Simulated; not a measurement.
# Vacancy hop by nudged elastic band: As$_{2}$Ru

The command:

```bash
dft run input.yaml --threads 4 --pin off --max-ram 8192MiB --backend cpu --events-out ev --progress --plain --runs-dir out
```

The input file (plane waves):

```yaml
crystal:
  lattice:
    - [10.855004, 0.0, 0.0]
    - [0.0, 6.182947, 0.0]
    - [0.0, 0.0, 5.936564]
  atoms:
    - { symbol: Ru, position: [0.00178557, 0.00300703, 0.001514] }
    - { symbol: As, position: [0.08782295, 0.36169483, -0.00327317] }
    - { symbol: As, position: [0.41157645, 0.63418452, 0.00453331] }
    - { symbol: As, position: [0.33561047, 0.13638305, 0.24710368] }
    - { symbol: As, position: [0.16570963, 0.86330971, 0.24535216] }
    - { symbol: Ru, position: [-0.00497723, -0.00605272, 0.49785489] }
    - { symbol: Ru, position: [0.25436129, 0.49783866, 0.75398428] }
    - { symbol: As, position: [0.08273971, 0.36787397, 0.50303838] }
    - { symbol: As, position: [0.41411106, 0.63618699, 0.49571642] }
    - { symbol: As, position: [0.33485655, 0.13474329, 0.7487205] }
    - { symbol: As, position: [0.16409904, 0.86181301, 0.74761273] }
    - { symbol: Ru, position: [0.49954577, 0.00438948, -0.00014756] }
    - { symbol: Ru, position: [0.7501089, 0.50287967, 0.25106494] }
    - { symbol: As, position: [0.58510252, 0.36878749, 0.00057915] }
    - { symbol: As, position: [0.91471768, 0.63379253, -0.00299296] }
    - { symbol: As, position: [0.83531562, 0.134386, 0.25147042] }
    - { symbol: As, position: [0.66608087, 0.8698497, 0.25279502] }
    - { symbol: Ru, position: [0.50107816, -0.00026703, 0.49342526] }
    - { symbol: Ru, position: [0.75349439, 0.50167412, 0.75208353] }
    - { symbol: As, position: [0.5807471, 0.36172991, 0.49745335] }
    - { symbol: As, position: [0.91230473, 0.63380318, 0.4988455] }
    - { symbol: As, position: [0.83647851, 0.1359156, 0.74723481] }
    - { symbol: As, position: [0.66391333, 0.87269831, 0.7490361] }
kpoints:
  mp_grid: { grid: [2, 2, 3] }
magnetization:
  spin_polarized: false
scf:
  occupations: { method: fermi_dirac, width: 0.1 }
hamiltonian:
  pseudopotentials: { kind: paw }
  xc: pbe
basis:
  ecutwfc: 420
neb:
  images: 3
  relax_end_points: true
  climbing: true
  f_tol: 0.1
  max_iterations: 40
  order_check: false
  final_atoms:
    - { symbol: Ru, position: [0.00178557, 0.00300703, 0.001514] }
    - { symbol: As, position: [0.08782295, 0.36169483, -0.00327317] }
    - { symbol: As, position: [0.41157645, 0.63418452, 0.00453331] }
    - { symbol: As, position: [0.33561047, 0.13638305, 0.24710368] }
    - { symbol: As, position: [0.16570963, 0.86330971, 0.24535216] }
    - { symbol: Ru, position: [-0.00497723, -0.00605272, 0.49785489] }
    - { symbol: Ru, position: [0.25025121, 0.49649381, 1.24972596] }
    - { symbol: As, position: [0.08273971, 0.36787397, 0.50303838] }
    - { symbol: As, position: [0.41411106, 0.63618699, 0.49571642] }
    - { symbol: As, position: [0.33485655, 0.13474329, 0.7487205] }
    - { symbol: As, position: [0.16409904, 0.86181301, 0.74761273] }
    - { symbol: Ru, position: [0.49954577, 0.00438948, -0.00014756] }
    - { symbol: Ru, position: [0.7501089, 0.50287967, 0.25106494] }
    - { symbol: As, position: [0.58510252, 0.36878749, 0.00057915] }
    - { symbol: As, position: [0.91471768, 0.63379253, -0.00299296] }
    - { symbol: As, position: [0.83531562, 0.134386, 0.25147042] }
    - { symbol: As, position: [0.66608087, 0.8698497, 0.25279502] }
    - { symbol: Ru, position: [0.50107816, -0.00026703, 0.49342526] }
    - { symbol: Ru, position: [0.75349439, 0.50167412, 0.75208353] }
    - { symbol: As, position: [0.5807471, 0.36172991, 0.49745335] }
    - { symbol: As, position: [0.91230473, 0.63380318, 0.4988455] }
    - { symbol: As, position: [0.83647851, 0.1359156, 0.74723481] }
    - { symbol: As, position: [0.66391333, 0.87269831, 0.7490361] }
```

Origin of the cell: a database entry, scaled a little.

The cell is 2×1×2 cells of As2Ru with one Ru taken out; atom 7 (Ru) hops into the empty site, 2.94 Å away before the end points are relaxed. All atoms were shaken by about 0.02 Å first.

Output (shortened):

```
SCF iter   1: F=—  HF=-118854.646737 eV  Δρ=4.62e-3  dr2=7.06e-2  defer=95
SCF iter   2: F=—  HF=-118854.645942 eV  Δρ=2.52e-3  dr2=2.71e-2  defer=102
SCF iter   3: F=—  HF=-118854.642703 eV  Δρ=4.31e-4  dr2=1.51e-3  defer=102
[… 3 lines left out …]
SCF iter   7: F=—  HF=-118854.642045 eV  Δρ=9.21e-6  dr2=9.30e-7  defer=102
SCF iter   8: F=—  HF=-118854.642045 eV  Δρ=3.32e-6  dr2=1.34e-7  defer=102
SCF iter   9: F=-118854.642045 eV  HF=-118854.642045 eV  Δρ=1.53e-6  dr2=2.62e-8
NEB iter   1: max|band force component| = 1.700e1 eV/Å  barrier→ = 10.1159 eV  barrier← = 10.1159 eV  Δτ_max = 0.1987 Å  (57 SCF iters)
NEB iter   2: max|band force component| = 6.796e0 eV/Å  barrier→ = 4.7245 eV  barrier← = 4.7245 eV  Δτ_max = 0.1632 Å  (33 SCF iters)
NEB iter   3: max|band force component| = 2.405e0 eV/Å  barrier→ = 3.4304 eV  barrier← = 3.4304 eV  Δτ_max = 0.0735 Å  (28 SCF iters)
NEB iter   4: max|band force component| = 6.951e-1 eV/Å  barrier→ = 3.1304 eV  barrier← = 3.1304 eV  Δτ_max = 0.0347 Å  (27 SCF iters)
NEB iter   5: max|band force component| = 2.483e-1 eV/Å  barrier→ = 3.0864 eV  barrier← = 3.0864 eV  CI = image 2  Δτ_max = 0.0349 Å  (24 SCF iters)
NEB iter   6: max|band force component| = 3.068e-1 eV/Å  barrier→ = 3.0742 eV  barrier← = 3.0742 eV  CI = image 2  Δτ_max = 0.0175 Å  (22 SCF iters)
NEB iter   7: max|band force component| = 2.574e-1 eV/Å  barrier→ = 3.0684 eV  barrier← = 3.0684 eV  CI = image 2  Δτ_max = 0.0349 Å  (19 SCF iters)
NEB iter   8: max|band force component| = 1.742e-1 eV/Å  barrier→ = 3.0598 eV  barrier← = 3.0598 eV  CI = image 2  Δτ_max = 0.0698 Å  (21 SCF iters)
NEB iter   9: max|band force component| = 5.019e-2 eV/Å  barrier→ = 3.0515 eV  barrier← = 3.0515 eV  CI = image 2  Δτ_max = 0.0000 Å  (22 SCF iters)
--- NEB band (5 images, 9 band iterations, 253 SCF iterations, 78 more in tests of the images' electronic states and relaxations of end points) ---
  forward barrier  = 3.051493 eV
  backward barrier = 3.051484 eV
  lagrangian_above_aufbau_ev (what the smearing adds, to first order; not taken off the barriers): saddle image -0.122586 eV, end points -0.116887 and -0.116948 eV
  climbing image's point = of an order that was not read
  energies are F+E_penalty+E_count in eV, relative to image 0
  image     s (Å)  Δ vs image 0  max|band force component| (eV/Å)
      0    0.0000      0.000000                                 —
      1    0.9398      1.475071                          2.052e-2
  *   2    1.8794      3.051493                          5.019e-2
      3    2.8189      1.477570                          1.453e-2
      4    3.7587      0.000009                                 —
```

The converged band:

```tsv
image	path over all atoms (Å)	ΔF (eV)	Ru x	y	z (Å)
0	0.00	0.000	2.71	3.09	4.45
1	0.94	1.475	2.71	3.09	5.06
2	1.88	3.051	2.72	3.07	5.93
3	2.82	1.478	2.71	3.09	6.80
4	3.76	0.000	2.71	3.09	7.42
```

Highest image (2), forces in eV/Å:

```xyz
23
Lattice="10.855 0.000 0.000 0.000 6.183 0.000 0.000 0.000 5.937" Properties=species:S:1:pos:R:3:forces:R:3 pbc="T T T" image=2
Ru   -0.139   -0.055   -0.005   -0.003    0.007    0.002
As    0.583    2.187   -0.008    0.010    0.015   -0.005
As    4.834    3.996   -0.013   -0.004   -0.001   -0.019
As    3.570    0.959    1.321   -0.002   -0.045    0.022
As    1.853    5.233    1.324   -0.013    0.013    0.016
Ru    0.162   -0.152    2.963   -0.003   -0.005    0.002
Ru    2.716    3.068    5.929    0.002    0.050   -0.006
As    1.130    2.115    2.966   -0.011   -0.001    0.005
As    4.298    4.079    2.973   -0.004    0.011    0.014
As    3.569    0.957    4.606   -0.002   -0.048   -0.021
As    1.852    5.233    4.603   -0.016    0.016   -0.016
Ru    5.562    0.056   -0.005   -0.005    0.013    0.006
Ru    8.138    3.095    1.552   -0.001    0.005   -0.001
As    6.493    2.248   -0.006    0.021   -0.002    0.003
As    9.784    3.938   -0.005   -0.002    0.008    0.002
As    9.075    0.817    1.573    0.002    0.001    0.002
As    7.202    5.374    1.574   -0.002   -0.011    0.002
Ru    5.258    0.169    2.965    0.014   -0.022    0.003
Ru    8.139    3.095    4.374    0.002    0.003   -0.001
As    6.219    2.431    2.963    0.018    0.007   -0.003
As   10.057    3.764    2.963   -0.002   -0.004   -0.001
As    9.075    0.817    4.354    0.002    0.001   -0.003
As    7.203    5.375    4.352    0.000   -0.009   -0.003
```

Barrier of this path: 3.05 eV forwards, 3.05 eV backwards, after 9 band iterations.

Caveats: no moments, though an odd count or open d shells may carry them; the k mesh is coarse if the cell is a metal; a small cell with a neutral vacancy and no spin, whose shape can make like sites unlike; the cell is held at a rescaled volume, and strain moves barriers; the hop was drawn among near neighbours and need not be the easiest path; few images and a loose tolerance, and neither the top nor the ends were tested for their order.

Time: 18 min on 4 threads of Arm Neoverse V1 (shared host), peak memory 3.2 GiB, from the program's own first density.
